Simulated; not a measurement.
A run. Input:

Input:
```yaml
crystal:
  lattice:
    - [0.0, 2.6148601361, 2.6148601361]
    - [2.6148601361, 0.0, 2.6148601361]
    - [2.6148601361, 2.6148601361, 0.0]
  atoms:
    - { symbol: Mg, position: [0.0, 0.0, 0.0] }
    - { symbol: S, position: [0.5, 0.5, 0.5] }
kpoints:
  mp_grid: { grid: [9, 9, 9] }
basis: { xc_grid: 2 }
hamiltonian:
  xc: pbe
  pseudopotentials: { paw: { folder: ./paw }, kind: paw }
scf:
  occupations: { method: gaussian, width: 0.01 }
relax:
  f_tol: 0.01
  max_steps: 60
  cell: { stress_tol: 0.015 }
output: { eigenvalues: true }
```

Output (shortened):

```
Pseudopotential: Mg, paw, valence charge 10
Pseudopotential: S, paw, valence charge 6
Functional definition: PBE
Crystal: 2 atoms, lattice volume = 35.758 Å³
Basis set: ecut = 420 eV, 725 PW (Γ), exchange–correlation on 50×50×50 points (8 copies of the dense FFT grid, shifted against one another)
Bands: 12, of which v1, the nominal top of the filled ones, is band 8 counted from 1 (7 counted from 0)
Symmetry: 48 space group operations
Space group: Fm-3m (ITA 225), of the structure as read, at distance tolerance 3.3e-5 Å
k-points: 35 of 729
SCF iter   1: F=—  HF=-2828.738051 eV  |F-HF|=—  |Δ(HF+E_count)|=         —  Δρ=3.57e-2  dr2=3.21e-1  ethr=3.10e-3  ⟨swp⟩=6.4  Hψ=2894  notcnv=0
preconditioner: auto → none
SCF iter   2: F=—  HF=-2828.723793 eV  |F-HF|=—  |Δ(HF+E_count)|=   1.43e-2  Δρ=1.44e-2  dr2=3.86e-2  ethr=2.00e-3  ⟨swp⟩=3.0  Hψ=1086  notcnv=0
SCF iter   3: F=—  HF=-2828.744210 eV  |F-HF|=—  |Δ(HF+E_count)|=   2.04e-2  Δρ=4.17e-3  dr2=5.45e-3  ethr=2.41e-4  ⟨swp⟩=3.1  Hψ=792  notcnv=0
SCF iter   4: F=—  HF=-2828.747002 eV  |F-HF|=—  |Δ(HF+E_count)|=   2.79e-3  Δρ=7.79e-4  dr2=1.25e-4  ethr=3.41e-5  ⟨swp⟩=2.0  Hψ=680  notcnv=0
SCF iter   5: F=—  HF=-2828.747170 eV  |F-HF|=—  |Δ(HF+E_count)|=   1.68e-4  Δρ=1.01e-4  dr2=1.86e-6  ethr=7.80e-7  ⟨swp⟩=2.2  Hψ=725  notcnv=0
SCF iter   6: F=—  HF=-2828.747169 eV  |F-HF|=—  |Δ(HF+E_count)|=   3.44e-7  Δρ=7.76e-6  dr2=3.08e-8  ethr=6.25e-10  ⟨swp⟩=7.6  Hψ=2281  notcnv=0
SCF iter   7: F=-2828.747169 eV  HF=-2828.747169 eV  |F-HF|=6.14e-11  |Δ(HF+E_count)|=   5.04e-9  Δρ=4.08e-7  dr2=4.33e-11  ethr=1.92e-10  ⟨swp⟩=2.7  Hψ=1435  notcnv=0
SCF 1 converged in 7 iterations: F = -2828.747169 eV  dr2 = 4.33e-11
relax step   1: F+E_penalty+E_count = -2828.74716936 eV  Δ(F+E_penalty+E_count) = +0.000e0 eV  max|allowed force component| = 0.0 eV/Å  Δτ_max = 0.0000 Å  P = +0.001 GPa  Ω = 35.758 Å³  (7 SCF iters, dr2 threshold 1.00e-7 eV, accepted)
Crystal: 2 atoms, lattice volume = 35.758 Å³
iter 1 solved again at ethr=4.71e-6 eV; its pass at ethr=3.10e-3 eV (dr2=7.54e-4 eV) is discarded
SCF iter   1: F=—  HF=-2828.747169 eV  |F-HF|=—  |Δ(HF+E_count)|=         —  Δρ=3.47e-6  dr2=5.04e-9  ethr=4.71e-6  ⟨swp⟩=3.1  Hψ=3913  notcnv=0
preconditioner: auto → none
SCF iter   2: F=—  HF=-2828.747169 eV  |F-HF|=—  |Δ(HF+E_count)|=   2.13e-7  Δρ=3.26e-6  dr2=5.18e-9  ethr=3.15e-11  ⟨swp⟩=4.0  Hψ=1073  notcnv=0
SCF iter   3: F=—  HF=-2828.747169 eV  |F-HF|=—  |Δ(HF+E_count)|=   1.46e-9  Δρ=1.66e-6  dr2=1.18e-9  ethr=3.15e-11  ⟨swp⟩=1.8  Hψ=496  notcnv=0
SCF iter   4: F=—  HF=-2828.747169 eV  |F-HF|=—  |Δ(HF+E_count)|=  3.32e-10  Δρ=7.78e-7  dr2=2.39e-10  ethr=7.38e-12  ⟨swp⟩=1.8  Hψ=491  notcnv=0
SCF iter   5: F=—  HF=-2828.747169 eV  |F-HF|=—  |Δ(HF+E_count)|=  6.05e-11  Δρ=2.50e-7  dr2=2.11e-11  ethr=1.49e-12  ⟨swp⟩=2.0  Hψ=511  notcnv=0
SCF iter   6: F=—  HF=-2828.747169 eV  |F-HF|=—  |Δ(HF+E_count)|=  1.82e-12  Δρ=1.60e-7  dr2=1.03e-11  ethr=1.00e-12  ⟨swp⟩=1.0  Hψ=420  notcnv=0
SCF iter   7: F=-2828.747169 eV  HF=-2828.747169 eV  |F-HF|=9.09e-13  |Δ(HF+E_count)|=  2.73e-12  Δρ=6.60e-8  dr2=1.69e-12  ethr=1.00e-12  ⟨swp⟩=4.9  Hψ=1670  notcnv=0
SCF 2 converged in 7 iterations: F = -2828.747169 eV  dr2 = 1.69e-12
relax step   2: F+E_penalty+E_count = -2828.74716936 eV  Δ(F+E_penalty+E_count) = -1.546e-11 eV  max|allowed force component| = 0.0 eV/Å  Δτ_max = 0.0000 Å  P = +0.001 GPa  Ω = 35.758 Å³  stress off target by 8.00e-4 GPa  SCF on the basis re-selected at this …
basis re-selected at this cell: Δ(F+E_penalty+E_count) = -1.546e-11 eV, ΔP =  0.000 GPa vs the last step
the relaxation is at rest under the 48 symmetry operations that the run kept from its start: a minimum is not shown …
SCF converged after 7 iterations
Free energy (F): -2828.747169 eV
Harris-Foulkes:  -2828.747169 eV  (|F-HF|=9.09e-13)
Internal energy: -2828.747169 eV  (E = F + TS)
E sigma→0 (E₀):  -2828.747169 eV
Fermi energy:    7.629653 eV
--- Per-component energies (eV) ---
  E_band       = -334.923821
  E_kinetic    = 178.089364
  E_local      = -1771.982204  (includes V_loc(G=0)·N_el)
  E_nonlocal   = 229.087152
  E_hartree    = 601.569598
  E_xc         = -116.934852
  E_vxc        = -118.901376  (∫ρ·V_xc dr)
  E_paw        = -910.108975  (= ΣΔE_a)
  E_vpaw       = -54.355806  (= ΣTr[D̂ρ^β])
  E_aug_tail   = -0.000153  (compensation charges beyond the density's cutoff)
  E_ewald      = -1038.467100
  E_smearing   =  0.000000  (= −TS)
  E_closure    = 0.000000  (closes the sum)
  Σ components = -2828.747169   (vs F -2828.747169, Δ=0.00e0)
  [band-id]    e_kinetic+e_local+e_nonlocal+2·e_hartree+e_vxc+e_vpaw+e_augmentation_tail = -334.923826   (vs E_band -334.923821, Δ=-4.68e-6)
--- Forces (eV/Å), atoms counted from 1 ---
  atom   1  Mg     0.00000000     0.00000000     0.00000000
  atom   2  S      0.00000000     0.00000000     0.00000000
  max |Σ_I F_I| component: 0.0 eV/Å
--- Stress (GPa, compression-positive) ---
        0.000800       0.000000       0.000000
        0.000000       0.000800       0.000000
        0.000000       0.000000       0.000800
  P = ⅓ Tr σ = 0.0008 GPa (0.008 kbar)
--- Band table (eV; the first three rows and the last of 35) ---
  k-point 0: bands = ["-68.5600", "-35.3120", "-35.3120", "-35.3120", "-6.3926", "6.1870", "6.1870", "6.1870", "9.7899", "14.1175", "14.1175", "14.1175"]
  k-point 1: bands = ["-68.5600", "-35.3127", "-35.3121", "-35.3121", "-6.2748", "5.3318", "6.1086", "6.1086", "10.4743", "13.8273", "14.3257", "14.3257"]
  k-point 2: bands = ["-68.5599", "-35.3145", "-35.3123", "-35.3123", "-5.9488", "3.8005", "5.9260", "5.9260", "11.0904", "14.1174", "14.1336", "14.1336"]
  k-point 34: bands = ["-68.5597", "-35.3162", "-35.3155", "-35.3141", "-4.7564", "2.7207", "3.2819", "4.1207", "11.3123", "13.5399", "13.8283", "15.2374"]
--- Relaxed structure (1 steps of the walk, 1 accepted, 1 SCFs on fresh bases) ---
  F+E_penalty+E_count = -2828.74716936 eV   max|allowed force component| = 0.0 eV/Å   (the final SCF, on the basis selected at the relaxed cell)
  cell:  # Å, volume = 35.7582 Å³
    - [0.0, 2.6148601361, 2.6148601361]
    - [2.6148601361, 0.0, 2.6148601361]
    - [2.6148601361, 2.6148601361, 0.0]
  atoms:
    - { symbol: Mg, position: [0.0, 0.0, 0.0] }
    - { symbol: S, position: [0.49999999999999994, 0.49999999999999994, 0.49999999999999994] }
```

Cost: very roughly 1.3 core-seconds on shared cores.

The PBE relaxation kept the symmetry of its start.

Potentials: the earlier of the program's two PAW sets.

The program is a plane-wave DFT code.
